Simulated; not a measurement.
## NaCuO₂: computed property card

NaCuO2:
```
CELL_PARAMETERS angstrom
      3.33227     1.38568     0.00000
     -3.33227     1.38568     0.00000
     -3.08813     0.00000     5.28596
ATOMIC_POSITIONS crystal
  Na 0.00000 0.00000 0.50000
  O  0.42047 0.57953 0.77025
  O  0.57953 0.42047 0.22975
  Cu 0.00000 0.00000 0.00000
```

Space group C2/m (No. 12); conventional cell a = 6.6645 Å, b = 2.7714 Å, c = 6.1219 Å, α = γ = 90.00°, β = 120.29°.

Method: plane-wave PAW PBE. The cell and atoms are relaxed at this level. Other levels are named where they apply.

Cell and energy:

```json
{
  "volume_per_atom": "12.20 Å³",
  "density": "4.03 g/cm³",
  "Formation energy from the elements (no fitted shifts)": "-0.97 eV/atom"
}
```

Electronic structure:

```json
{
  "band_gap": "0.48 eV (indirect)",
  "valence_band_maximum": "at A (k = 0.000, 0.000, 0.500 in fractions of the reciprocal vectors)",
  "conduction_band_minimum": "on the D2–A line, 50 % of the way from D2 (k = 0.138, 0.138, -0.500 in fractions of the reciprocal vectors) (2 equivalent valleys)",
  "smallest_direct_gap_on_the_standard_path": "0.88 eV",
  "electron_effective_mass": "0.45, 0.69, 3.6 mₑ (principal values)",
  "hole_effective_mass": "1.8, 3.0, 22 mₑ (principal values)"
}
```

Mechanics:

```json
{
 "Bulk modulus (Birch–Murnaghan fit)": "49.4 GPa",
 "Pressure derivative B′": "3.9"
}
```

The workflow started from an entry of the Crystallography Open Database (COD). Its standing as an ambient phase is unchecked. The cell was relaxed with PBE under the symmetry of its start; whether a distortion lowers the energy is not shown. No spin polarisation was allowed. No Hubbard U is applied. The references are the lowest solids computed at this level, not always the standard phases (solids in place of the gases).

Potentials: the later of the program's two PAW sets.
